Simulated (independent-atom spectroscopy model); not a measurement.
Simulated ion backscattering from a thin film (Rutherford cross sections with L'Ecuyer screening, mean atomic weights, no energy loss or resonances); ideal resolution, and atoms about as light as the ion give no peak. Conditions: 1 MeV ⁴He ions, scattering angle 165°.

Question: Which composition gives this spectrum?

```tsv
energy (keV)	relative intensity
556	2.7
897	29.1
923	100.0
```

In this model the signal per atom, relative to the largest, is 0.0268 for the peak at 556, 0.583 for the peak at 897, 1.00 for the peak at 923.

A. NdAl₂Au₂
B. Nd₂Al₂Au
C. NdAl₇Au₃
D. NdAlAu

Answer: A. Assignments: 556 Al, 897 Nd, 923 Au. Intensity over signal per atom gives Al 2.7/0.0268 ≈ 100, Nd 29.1/0.583 ≈ 50, Au 100.0/1.00 ≈ 100, in the ratio 2 : 1 : 2.
